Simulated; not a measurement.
AcAl2 (MoSi2-type structure)

Method: PBE, scalar-relativistic; no spin polarisation; PAW, 600 eV, 14×14×14 k-mesh, Gaussian smearing of 0.05 eV; PAW files: the program's generated set soft_2.

```cif
data_structure
_symmetry_space_group_name_H-M 'I4/mmm'
_symmetry_Int_Tables_number 139
_cell_length_a 3.6146
_cell_length_b 3.6146
_cell_length_c 11.8837
_cell_angle_alpha 90.000
_cell_angle_beta 90.000
_cell_angle_gamma 90.000
_cell_volume 155.26
loop_
_atom_site_label
_atom_site_type_symbol
_atom_site_symmetry_multiplicity
_atom_site_Wyckoff_symbol
_atom_site_fract_x
_atom_site_fract_y
_atom_site_fract_z
_atom_site_occupancy
Ac1 Ac 2 a 0.00000 0.00000 0.00000 1
Al1 Al 4 e 0.00000 0.00000 0.30064 1
```

This is a trial structure made by placing the elements on a prototype's sites, so it needn't be the stable form.

Question: Which orbitals carry the states at the Fermi level, and how many states are there?

Answer: Within 0.1 eV of it: Ac 6d 40 %, Al 3p 38 %, Al 3s 10 % (shares among the projected shells; no valence p shell of Ac is among them). The density of states at the Fermi level is about 1.6 states/eV per cell, averaged over 0.3 eV.

Density of states (tetrahedra, averaged over 0.3 eV; states/eV per cell of 3 atoms; energy in eV from the Fermi level; projections on Löwdin-orthogonalised atomic orbitals, summed over sites):

| E | total | Ac 6d | Al 3p | Ac 5f | Al 3s | Ac 7s |
| --- | --- | --- | --- | --- | --- | --- |
| -5.80 | 0.77 | 0.13 | 0.30 | 0.02 | 0.28 | 0.01 |
| -5.50 | 0.56 | 0.09 | 0.22 | 0.02 | 0.20 | 0.01 |
| -5.20 | 0.49 | 0.08 | 0.20 | 0.02 | 0.18 | 0.01 |
| -4.90 | 0.71 | 0.10 | 0.29 | 0.03 | 0.26 | 0.01 |
| -4.60 | 0.79 | 0.12 | 0.31 | 0.03 | 0.27 | 0.03 |
| -4.30 | 0.87 | 0.15 | 0.33 | 0.03 | 0.29 | 0.04 |
| -4.00 | 1.02 | 0.21 | 0.34 | 0.03 | 0.34 | 0.05 |
| -3.70 | 1.09 | 0.23 | 0.36 | 0.04 | 0.35 | 0.07 |
| -3.40 | 1.34 | 0.27 | 0.43 | 0.05 | 0.43 | 0.10 |
| -3.10 | 1.11 | 0.25 | 0.32 | 0.04 | 0.37 | 0.08 |
| -2.80 | 0.79 | 0.18 | 0.32 | 0.03 | 0.16 | 0.05 |
| -2.50 | 1.04 | 0.25 | 0.55 | 0.04 | 0.10 | 0.06 |
| -2.20 | 1.68 | 0.47 | 0.87 | 0.06 | 0.12 | 0.10 |
| -1.90 | 1.71 | 0.48 | 0.85 | 0.07 | 0.14 | 0.10 |
| -1.60 | 1.55 | 0.43 | 0.77 | 0.07 | 0.13 | 0.08 |
| -1.30 | 1.94 | 0.67 | 0.90 | 0.10 | 0.14 | 0.07 |
| -1.00 | 2.17 | 0.82 | 0.94 | 0.12 | 0.15 | 0.07 |
| -0.70 | 2.78 | 1.08 | 1.16 | 0.15 | 0.18 | 0.09 |
| -0.40 | 2.14 | 1.03 | 0.76 | 0.11 | 0.14 | 0.03 |
| -0.10 | 1.55 | 0.57 | 0.62 | 0.11 | 0.16 | 0.04 |
| 0.20 | 2.45 | 1.21 | 0.76 | 0.16 | 0.18 | 0.06 |
| 0.50 | 2.11 | 1.03 | 0.63 | 0.17 | 0.15 | 0.05 |
| 0.80 | 2.00 | 0.85 | 0.66 | 0.21 | 0.16 | 0.04 |
| 1.10 | 2.48 | 0.96 | 0.87 | 0.30 | 0.19 | 0.06 |
| 1.40 | 2.00 | 0.67 | 0.77 | 0.29 | 0.15 | 0.04 |
| 1.70 | 2.14 | 0.71 | 0.78 | 0.39 | 0.12 | 0.05 |
| 2.00 | 2.41 | 0.85 | 0.74 | 0.52 | 0.13 | 0.06 |
| 2.30 | 2.09 | 0.79 | 0.53 | 0.52 | 0.11 | 0.05 |
| 2.60 | 2.09 | 0.67 | 0.42 | 0.70 | 0.14 | 0.05 |
| 2.90 | 2.23 | 0.61 | 0.43 | 0.84 | 0.14 | 0.06 |
| 3.20 | 3.32 | 0.97 | 0.59 | 1.17 | 0.21 | 0.17 |
| 3.50 | 3.69 | 1.15 | 0.67 | 1.19 | 0.27 | 0.18 |
| 3.80 | 3.40 | 1.03 | 0.53 | 1.26 | 0.24 | 0.13 |
| 4.10 | 3.82 | 0.90 | 0.52 | 1.80 | 0.20 | 0.13 |
| 4.40 | 4.85 | 0.87 | 0.57 | 2.72 | 0.23 | 0.12 |
| 4.70 | 5.21 | 0.78 | 0.48 | 3.29 | 0.20 | 0.09 |
| 5.00 | 4.99 | 0.74 | 0.48 | 3.07 | 0.23 | 0.08 |

With 27 valence electrons in the calculation's cell and no magnetic order, the bands, two electrons each, can't all be full or empty: band theory demands a metal.

Scalar-relativistic only: spin–orbit splittings of the heavy atoms' levels are missing.

Cost: the PBE single point behind this (3 atoms in its input) needed 3.9 min on 2 threads (processor not recorded). Launch command: `dft run input.yaml --threads 2 --pin off --max-ram 2662MiB --backend cpu --events-out ev --progress --plain --runs-dir out`. The program was a development build.
